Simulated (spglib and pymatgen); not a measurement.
# Ca(CdP)$_{2}$ structure problem

```
CELL_PARAMETERS angstrom
      4.29231     0.00000     0.00000
     -2.14616     3.71725     0.00000
      0.00000     0.00000     7.05545
ATOMIC_POSITIONS crystal
  Ca 0.00000 0.00000 0.00000
  Cd 0.33333 0.66667 0.63811
  Cd 0.66667 0.33333 0.36189
  P  0.66667 0.33333 0.75947
  P  0.33333 0.66667 0.24053
```

Problem. Compute the reciprocal basis b1, b2, b3 (a_i·b_j = 2π δ_ij).

Solution. rows in 1/Å:
```
1.4638  0.8451  0.0000
0.0000  1.6903  0.0000
0.0000  0.0000  0.8905
```

Zone volume 2.203 Å⁻³.

Problem. How many irreducible k-points remain of a Γ-centred 6×6×4 mesh, with time reversal?

Solution. 24 of 144.

The structure is the DFT-relaxed one (GGA, GGA+U or r2SCAN) of Materials Project entry mp-9570. (spglib and pymatgen; tolerance 0.01 Å.)
